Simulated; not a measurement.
Relaxed-ion elastic tensor of SiOs (CsCl type, Pm-3m) in GPa (Voigt order), plane-wave PAW PBEsol; density 14.35 g/cm³, 12.63 Å³ per atom.

```csv
,1,2,3,4,5,6
1,609,162,162,0.0,0.0,0.0
2,162,609,162,0.0,0.0,0.0
3,162,162,609,0.0,0.0,0.0
4,0.0,0.0,0.0,106,0.0,0.0
5,0.0,0.0,0.0,0.0,106,0.0
6,0.0,0.0,0.0,0.0,0.0,106
```

Problem. Is the crystal mechanically stable?

Solution. Yes: the smallest eigenvalue of C is 106 GPa.

Problem. Work out the Voigt, Reuss and Hill averages.

Solution. K_V = 311, K_R = 311, K_H = 311; G_V = 153, G_R = 134, G_H = 144 GPa.

Problem. Give Young's modulus, Poisson's ratio, Pugh's ratio and the universal anisotropy index.

Solution. E = 9KG/(3K + G) = 374 GPa; ν = 0.30; K/G = 2.16 (ductile by the Pugh limit of 1.75); A_U = 5G_V/G_R + K_V/K_R − 6 = 0.70.

Problem. Estimate the sound speeds and the Debye temperature.

Solution. v_l = √((K + 4G/3)/ρ) = 5920 m/s, v_t = √(G/ρ) = 3160 m/s, mean 3530 m/s; Θ = (h/k)(3n/4πV)^(1/3) v_m = 452 K.

Problem. Give the Zener ratio and Young's modulus along [100], [110] and [111].

Solution. A = 2C44/(C11 − C12) = 0.47; 1/E = S11 − 2(S11 − S12 − S44/2)Γ with Γ = 0, 1/4, 1/3 gives 542, 324, 286 GPa.

Problem. Solve the Christoffel equation for the three sound speeds along [100], [110], [111].

Solution. Eigenvalues of C_ijkl n_j n_l equal ρv². In km/s, slowest first: [100] 2.72, 2.72, 6.52; [110] 2.72, 3.95, 5.85; [111] 3.59, 3.59, 5.61.

The first step of the workflow began from a Materials Project structure, measured or hypothetical; the Crystallography Open Database copy checked does not list it. COD files the formula under space group No. 198. Whether it is the stable phase at ambient conditions was not checked. The cell was relaxed with PBEsol under the symmetry of its start; whether a distortion lowers the energy is not shown. No spin polarisation was allowed. As this level gives no gap, shear constants depend on the k-mesh and smearing (Fermi–Dirac, 0.1 eV here). Scalar-relativistic: spin–orbit coupling is off unless named, which matters more the heavier the elements.

Potentials: the later of the program's two PAW sets.
